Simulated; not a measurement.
An input:

Input:
```yaml
crystal:
  lattice:
    - [5.35491, 0.0, 0.0]
    - [0.0, 5.15944, 0.0]
    - [0.0, 0.0, 5.16861]
  atoms:
    - { symbol: Hf, position: [0.03, 0.267, 0.25] }
    - { symbol: Hf, position: [0.97, 0.733, 0.75] }
    - { symbol: Hf, position: [0.53, 0.733, 0.25] }
    - { symbol: Hf, position: [0.47, 0.267, 0.75] }
    - { symbol: F, position: [0.361, 0.068, 0.106] }
    - { symbol: F, position: [0.639, 0.932, 0.606] }
    - { symbol: F, position: [0.861, 0.932, 0.106] }
    - { symbol: F, position: [0.139, 0.068, 0.606] }
    - { symbol: N, position: [0.229, 0.537, 0.0] }
    - { symbol: N, position: [0.771, 0.463, 0.5] }
    - { symbol: N, position: [0.729, 0.463, 0.0] }
    - { symbol: N, position: [0.271, 0.537, 0.5] }
kpoints:
  mp_grid: { grid: [5, 5, 5] }
basis: { xc_grid: 2 }
hamiltonian:
  xc: pbe
  pseudopotentials: { paw: { folder: ./paw }, kind: paw }
scf:
  occupations: { method: gaussian, width: 0.05 }
relax:
  f_tol: 0.02
  max_steps: 150
  cell: {}
output: { eigenvalues: true }
```

Q: How many symmetry operations and irreducible k-points will the run report?

A: 4 operations, 27 of 125 k-points.

Q: With a cutoff of 420 eV, how many plane waves at Γ?

A: 2801.

It took about 19 core-minutes (a rough figure) on shared server cores.

The starting cell above has space group Pca2₁; it relaxed to Pbcm. The start of the workflow was typed in or built on a structure type; neither database checked (COD, Materials Project) lists it. Whether it is the stable phase at ambient conditions was not checked. The cell was relaxed with PBE under the symmetry of its start; its stability against distortions is not shown here. No spin polarisation was allowed. Spin–orbit coupling is left out wherever it is not named.

Potentials: the earlier of the program's two PAW sets.

The program is a plane-wave DFT code.
